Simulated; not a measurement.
ZrS₂:
Space group P-3m1 (No. 164); a = b = 3.635 Å, c = 5.720 Å, α = β = 90.00°, γ = 120.00°

```json
[
 {"atom": "Zr", "site": "1a", "symmetry": "-3m.", "x": "0.0000", "y": "0.0000", "z": "0.0000"},
 {"atom": "S", "site": "2d", "symmetry": "3m.", "x": "0.3333", "y": "0.6667", "z": "0.2553"}
]
```

Relaxed with PBE+D3(BJ).

Task: Give the optical modes at the zone centre with their infrared and Raman activity from DFPT, PBE+D3(BJ) in a plane-wave PAW code.

Result: Transverse frequencies, without the LO–TO term; a row sums one degenerate level.

```json
[
 {"ω (cm⁻¹)": "157", "degeneracy": "2", "IR ((D/Å)²/amu)": "59.13", "Raman (Å⁴/amu)": "0", "activity": "IR", "symmetry": "Eu"},
 {"ω (cm⁻¹)": "250", "degeneracy": "2", "IR ((D/Å)²/amu)": "0.00", "Raman (Å⁴/amu)": "180", "activity": "Raman", "symmetry": "Eg"},
 {"ω (cm⁻¹)": "321", "degeneracy": "1", "IR ((D/Å)²/amu)": "0.00", "Raman (Å⁴/amu)": "2600", "activity": "Raman", "symmetry": "A1g"},
 {"ω (cm⁻¹)": "323", "degeneracy": "1", "IR ((D/Å)²/amu)": "2.70", "Raman (Å⁴/amu)": "0", "activity": "IR", "symmetry": "A2u"}
]
```

Task: How high does the top mode go among those that the LO–TO term moves?

Result: 325 cm⁻¹ for q along x, 325 cm⁻¹ for q along y, 344 cm⁻¹ for q along z.

The PBE+D3(BJ) relaxation kept the symmetry of its start; phonons on a q-mesh show no instability. No spin polarisation was allowed.

Potentials: the later of the program's two PAW sets.
